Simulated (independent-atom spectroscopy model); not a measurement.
**Neutron scattering length density of YSn₃**

Material: YSn₃, density 7.274 g/cm³ (from a cell in the Crystallography Open Database). Computed from tabulated neutron scattering lengths and cross sections; absorption goes as the wavelength, and magnetic scattering is left out.

Input settings:

```yaml
task: "neutron"
elements: ["Y", "Sn"]
counts: [1, 3]
density: 7.274   # g/cm^3
wavelength: 1.798   # A
hydrogen: "none present"
```

Wavelength 1.798 Å.

- Scattering length density: 2.60 × 10⁻⁶ Å⁻²
- Critical q: 0.0114 Å⁻¹
- Absorption coefficient: 0.0311 cm⁻¹
- Incoherent coefficient: 0.00213 cm⁻¹
- N × coherent cross section (no crystal structure): 0.218 cm⁻¹
- 1/e length, absorption and incoherent: 301 mm
- X-ray scattering length density at Cu Kα (rₑNΣf₁, Henke): 52.4 × 10⁻⁶ Å⁻²
